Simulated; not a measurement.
Relaxed-ion elastic tensor of GaSb (CsCl type, Pm-3m) in GPa (Voigt order), the unnamed program at the PBEsol level (PAW); density 7.19 g/cm³, 22.12 Å³ per atom.

|  | 1 | 2 | 3 | 4 | 5 | 6 |
|---|---|---|---|---|---|---|
| 1 | 52.8 | 65.6 | 65.6 | 0.0 | 0.0 | 0.0 |
| 2 | 65.6 | 52.8 | 65.6 | 0.0 | 0.0 | 0.0 |
| 3 | 65.6 | 65.6 | 52.8 | 0.0 | 0.0 | 0.0 |
| 4 | 0.0 | 0.0 | 0.0 | 15.1 | 0.0 | 0.0 |
| 5 | 0.0 | 0.0 | 0.0 | 0.0 | 15.1 | 0.0 |
| 6 | 0.0 | 0.0 | 0.0 | 0.0 | 0.0 | 15.1 |

Task: Is the crystal mechanically stable?

Result: No: the smallest eigenvalue of C is -12.8 GPa.

The cell is a constructed one: a structure type filled with these elements; neither database checked (COD, Materials Project) lists it. It is not the phase usual at ambient conditions (space group No. 216). The cell was relaxed with PBEsol under the symmetry of its start. At this level the phase is mechanically unstable. As this level gives no gap, shear constants depend on the k-mesh and smearing (Fermi–Dirac, 0.1 eV here). On the denser mesh and wider smearing of the elastic run this cell carries a stress of 0.3 GPa. Scalar-relativistic: spin–orbit coupling is off unless named, which matters more the heavier the elements.

Potentials: the earlier of the program's two PAW sets. The files were generated under PBE; for other functionals the program regenerates the frozen cores, and for LDA and PBEsol the local potential too.
